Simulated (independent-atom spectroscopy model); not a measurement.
# SrCu₂Sb₂: microprobe k-ratios

Material: SrCu₂Sb₂, density 6.783 g/cm³ (from a DFT-relaxed cell). Simulated microprobe data: single-scattering Monte Carlo (8000 tracks, Dirac elastic cross sections, Joy-Luo stopping), k-ratios against notional pure-element standards, absorption on the way out, no fluorescence or Coster-Kronig feeding. H to Be give no line.

Input settings:

```yaml
task: "epma"
elements: ["Sr", "Cu", "Sb"]
counts: [1, 2, 2]
density: 6.783   # g/cm^3
beam_energy: 25.0   # keV
take_off_angle: 52.5   # deg
```

Beam 25 keV at normal incidence, take-off angle 52.5°.

```
 line  mass share (%)  k-ratio  k / mass fraction  escaping fraction  mean depth (nm)
Sr Lα            19.1    0.119               0.62               0.41              620
Cu Kα            27.7    0.282               1.02               0.93              490
Sb Lα            53.1    0.483               0.91               0.78              580
```

Run: 1.1 s of CPU time on 1 thread of Intel(R) Xeon(R) Processor @ 2.60GHz (shared host), peak memory 0.87 GiB. The time includes the standards where they had not yet been cached.
